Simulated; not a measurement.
## Fitting the r2SCAN energy curve of V

The structure is cubic, space group Im-3m (No. 229). The conventional cell has a = 3.029 Å, b = 3.029 Å, c = 3.029 Å, α = 90.00°, β = 90.00°, γ = 90.00°. V (site symmetry m-3m) has 8 V at 2.62 Å as nearest neighbours.

The cell was scaled at fixed shape and fractions and run with an electronic-structure code, built-in PAW, cutoff 500 eV; r2SCAN, k mesh 12 × 12 × 12 on the cell of 1 atom, fermi-dirac occupations of 0.05 eV, collinear spin, ferromagnetic start, no spin-orbit coupling. The potentials were made for PBE. Energies are those that the program minimises, any entropy of the smearing included. For a metal such a mesh isn't converged to the digits shown. The magnetic state is the one that the start led to, which needn't be the lowest.

```csv
V (Å³/atom),energy over the lowest row (meV/atom)
13.0577,3.91
13.3355,0.00
13.6133,2.72
13.8912,?
14.1690,25.91
14.4468,45.24
14.7246,69.07
```

Problem. Fit the third-order Birch-Murnaghan form, give V0, B0 and B′, and predict the energy left open.

Solution. With y = (V0/V)^(2/3), E = E0 + (9 V0 B0/16) [(y - 1)³ B′ + (y - 1)² (6 - 4y)]. Least squares through the rows shown give V0 = 13.3554 Å³/atom, E0 = -0.04 meV, B0 = 184.3 GPa (1 eV/Å³ = 160.218 GPa) and B′ = 3.75, with a largest miss of 0.02 meV. At V = 13.8912 the form with these constants gives 11.58 meV; the run gave 11.55 meV an atom. Other set-ups at this level, from all their volumes (Å³/atom, GPa): unnamed code, all-electron LAPW, scalar-relativistic: V0 13.359, B0 184.4.

Run times: of two timed runs behind this (r2SCAN equation of state), the shorter took 42 s of wall time and the longer 1.9 min, on 1 to 2 threads of Arm Neoverse V2 or Intel Xeon at 2.3 GHz. The hosts were shared with other jobs. The program was a development build.
